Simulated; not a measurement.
HgF₂ (fluorite, space group No. 225) at seven volumes, r²SCAN+D4 in a plane-wave PAW code, scaled uniformly. One row is withheld.

```csv
V (Å³/atom),P (GPa)
12.858,12.82
13.281,7.77
13.705,?
14.129,0.00
14.553,-2.96
14.977,-5.44
15.401,-7.50
```

Problem. Fit the shown pressures and predict the withheld one.

Solution. Third-order Birch–Murnaghan: P = (3/2)B₀(x^(7/2) − x^(5/2))[1 + (3/4)(B′ − 4)(x − 1)] with x = (V₀/V)^(2/3). Least squares on the six rows gives V₀ = 14.129 Å³/atom, B₀ = 107.7 GPa, B′ = 4.95. At V = 13.705, x = 1.0205 and P = 3.54 GPa. The run itself gave 3.54 GPa.

Space group Fm-3m (fluorite). The workflow started from a Materials Project entry (that database holds measured and hypothetical structures alike); the Crystallography Open Database files this formula in space group No. 225, but the cells were not matched. Its standing as an ambient phase is unchecked. The r²SCAN+D4 relaxation kept the symmetry of its start; whether a distortion lowers the energy is not shown. Spin–orbit coupling is left out wherever it is not named.

Potentials: the later of the program's two PAW sets.
